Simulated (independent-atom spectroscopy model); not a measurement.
## In₂Co₃S₂: ion backscattering

Material: In₂Co₃S₂, density 7.006 g/cm³ (from a cell in the Crystallography Open Database). Simulated ion backscattering from a thin film (Rutherford cross sections with L'Ecuyer screening, mean atomic weights, no energy loss or resonances); ideal resolution, and atoms about as light as the ion give no peak.

Conditions: 0.3 MeV ¹H ions, scattering angle 170°.

| energy (keV) | assignment | relative intensity | kinematic factor | cross section (b/sr) |
| --- | --- | --- | --- | --- |
| 264.8 | S | 10.9 | 0.8827 | 3.71 |
| 280.3 | Co | 46.3 | 0.9344 | 10.5 |
| 289.7 | In | 100.0 | 0.9658 | 34.1 |
